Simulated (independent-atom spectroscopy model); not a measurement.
# Ion backscattering of Gd₃InO₆

Material: Gd₃InO₆, density 7.513 g/cm³ (from a DFT-relaxed cell). Simulated ion backscattering from a thin film (Rutherford cross sections with L'Ecuyer screening, mean atomic weights, no energy loss or resonances); ideal resolution, and atoms about as light as the ion give no peak.

Conditions: 3 MeV ⁷Li ions, scattering angle 165°.

```tsv
energy (keV)	assignment	relative intensity	kinematic factor	cross section (b/sr)
471	O	2.1	0.1570	0.0567
2359	In	19.5	0.7862	3.17
2517	Gd	100.0	0.8390	5.40
```

**Question.** How do the shares of the listed intensity compare with the atomic fractions?

**Answer.** Gd: 82.2 % of the intensity, 30.0 % of the atoms; In: 16.1 % of the intensity, 10.0 % of the atoms; O: 1.7 % of the intensity, 60.0 % of the atoms. The Rutherford cross section grows roughly as Z².
